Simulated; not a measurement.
Relaxed-ion elastic tensor of TiO2 in space group C2/m (No. 12; Pearson symbol mS24) in GPa (Voigt order), the unnamed program at the PBEsol level (PAW); density 3.74 g/cm³, 11.81 Å³ per atom.

```
 295   151   135   0.0   0.5   0.0
 151   333   119   0.0  -7.5   0.0
 135   119   319   0.0   0.6   0.0
 0.0   0.0   0.0  55.0   0.0  -7.5
 0.5  -7.5   0.6   0.0  49.7   0.0
 0.0   0.0   0.0  -7.5   0.0  49.7
```

Question: Is the crystal mechanically stable?

Answer: Yes: the smallest eigenvalue of C is 44.4 GPa.

Question: Work out the Voigt, Reuss and Hill averages.

Answer: K_V = 195, K_R = 195, K_H = 195; G_V = 67.0, G_R = 60.9, G_H = 64.0 GPa.

Question: Give Young's modulus, Poisson's ratio, Pugh's ratio and the universal anisotropy index.

Answer: E = 9KG/(3K + G) = 173 GPa; ν = 0.35; K/G = 3.05 (ductile by the Pugh limit of 1.75); A_U = 5G_V/G_R + K_V/K_R − 6 = 0.50.

Question: Estimate the sound speeds and the Debye temperature.

Answer: v_l = √((K + 4G/3)/ρ) = 8650 m/s, v_t = √(G/ρ) = 4130 m/s, mean 4650 m/s; Θ = (h/k)(3n/4πV)^(1/3) v_m = 608 K.

Question: Solve the Christoffel equation for the three sound speeds along x, y, z.

Answer: Eigenvalues of C_ijkl n_j n_l equal ρv². In km/s, slowest first: x 3.64, 3.64, 8.87; y 3.44, 4.02, 9.43; z 3.64, 3.83, 9.24.

Question: How much does each axis shrink under pressure?

Answer: Linear compressibilities β_i = Σ_j S_ij (j = 1 to 3): x 1.8, y 1.6, z 1.8 per TPa.

The first step of the workflow began from a Materials Project structure, measured or hypothetical; the Crystallography Open Database copy checked does not list it. It is not the phase usual at ambient conditions (space group No. 61, 136, 141). The PBEsol relaxation kept the symmetry of its start; its stability against distortions is not shown here. No spin polarisation was allowed.

Potentials: the earlier of the program's two PAW sets. The files were generated under PBE; for other functionals the program regenerates the frozen cores, and for LDA and PBEsol the local potential too.
